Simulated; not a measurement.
CoPdO₂:
```
CoPdO2
1.0
    1.41486     0.81687     5.86947
   -1.41486     0.81687     5.86947
    0.00000    -1.63374     5.86947
Pd Co O
1 1 2
Direct
  0.00000   0.00000   0.00000
  0.50000   0.50000   0.50000
  0.11268   0.11268   0.11268
  0.88732   0.88732   0.88732
```

Relaxed with HSE06. Special points in fractions of this cell's reciprocal vectors: Γ (0.000, 0.000, 0.000); T (0.500, 0.500, 0.500); H2 (0.820, 0.180, 0.500); H0 (0.500, -0.180, 0.180); L (0.500, 0.000, 0.000); S0 (0.340, -0.340, 0.000); S2 (0.660, 0.000, 0.340); F (0.500, 0.000, 0.500).

Question: List the band energies nearest the Fermi level at these points for HSE06 (plane waves, PAW).

Answer: In eV from the Fermi level; about four levels below and three above (degenerate sets whole), none deeper than 8.9 eV; … stands for higher levels left out; points with the same levels are listed once.

```csv
k,below,above
Γ,-3.53 -3.53 -3.08 -2.53 -2.53,3.35 3.35 …
T,-3.62 -3.62 -2.55 -1.64 -1.64,3.10 3.10 …
H2,-3.44 -3.12 -2.77 -2.66,1.18 2.72 3.04
L,-3.19 -3.03 -2.36 -1.12,1.58 2.69 3.05
S0,-3.41 -3.07 -2.86 -2.62,1.17 2.74 3.01
F,-3.50 -2.85 -2.80 -1.12,1.15 3.25 3.33
```

Space group R-3m. The cell was relaxed with HSE06 under the symmetry of its start. The workflow began spin-polarised and lost its moments. The hybrid run found a metal, on a 10×10×10 k-mesh. Scalar-relativistic: spin–orbit coupling is off unless named, which matters more the heavier the elements.

Potentials: the later of the program's two PAW sets.
